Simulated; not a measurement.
Starting cell, As (A7 type, space group R-3m):

```
CELL_PARAMETERS angstrom
      1.87270     1.08120     3.25149
     -1.87270     1.08120     3.25149
      0.00000    -2.16240     3.25149
ATOMIC_POSITIONS crystal
  As 0.23274 0.23274 0.23274
  As 0.76726 0.76726 0.76726
```

In each cell atom 2 (As, nearest neighbour As at 2.517 Å; its periodic images, 3.7 Å or more away, move with it) moves by s·(0.000, 0.000, 1.000) (along Cartesian z), the rest being held.

Method: PBEsol-D3(BJ) (plane waves to 420 eV, PAW, scalar-relativistic). k mesh 12×12×12 (Γ-centred), Fermi-Dirac smearing 0.05 eV. The energy includes the smearing's −TS. With partly filled bands, energies and forces of such displacements shift with the k mesh and the smearing. As was relaxed with its symmetry unable to fall. ΔE is measured from the undisplaced structure. The last digit holds for this mesh only. The relaxation used a 15×15×15 mesh, so at s = 0 a force of 0.014 eV/Å along +z remains on atom 2, which a fit without a linear term leaves out.

```csv
s (Å),ΔE (meV/cell)
-0.250,129.6
-0.200,99.1
-0.150,64.3
-0.100,withheld
-0.050,9.2
0.000,0.0
0.050,8.9
0.100,38.4
0.150,89.9
0.200,164.0
0.250,260.3
```

### Question
Fit a polynomial form (powers 2, 3, 4) to the given rows and predict ΔE at s = -0.100.

### Answer
Least squares on the 10 given rows: ΔE = (3586)·s² + (4142)·s³ + (-7467)·s⁴, in meV/cell with s in Å; root-mean-square residual 0.79 meV/cell. At -0.100 the fit gives 31.0 meV/cell; the calculation gives 32.5 meV/cell, so the interpolation is off by -1.5 (-4.6 %). The quadratic term alone would give 35.9 meV/cell.

(For displaced atoms, the force is minus the slope of the energy, and its curvature is a force constant, which sets phonon frequencies.)
